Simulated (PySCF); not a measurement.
Data sheet of C4H4BrCl (SMILES ClC1=C(Br)CC1)

```json
[
 {"quantity": "dipole moment", "value": "2.09 D", "level": "B3LYP/def2-TZVP, PySCF", "conditions": "[1]"},
 {"quantity": "dipole moment", "value": "2.04 D", "level": "PBE/def2-TZVP, PySCF", "conditions": "[1]"},
 {"quantity": "highest occupied level", "value": "-6.71 eV", "level": "B3LYP/def2-TZVP, PySCF", "conditions": "[1]"},
 {"quantity": "highest occupied level", "value": "-5.81 eV", "level": "PBE/def2-TZVP, PySCF", "conditions": "[1]"},
 {"quantity": "mean static polarisability", "value": "79.0 bohr³", "level": "B3LYP/def2-TZVP, PySCF", "conditions": "[1]"},
 {"quantity": "mean static polarisability", "value": "80.9 bohr³", "level": "PBE/def2-TZVP, PySCF", "conditions": "[1]"},
 {"quantity": "orbital gap", "value": "6.30 eV", "level": "B3LYP/def2-TZVP, PySCF", "conditions": "[1]"},
 {"quantity": "orbital gap", "value": "4.66 eV", "level": "PBE/def2-TZVP, PySCF", "conditions": "[1]"}
]
```

[1] gas phase, geometry B3LYP-D3(BJ)/def2-SVP.

Read each number with its level of theory.
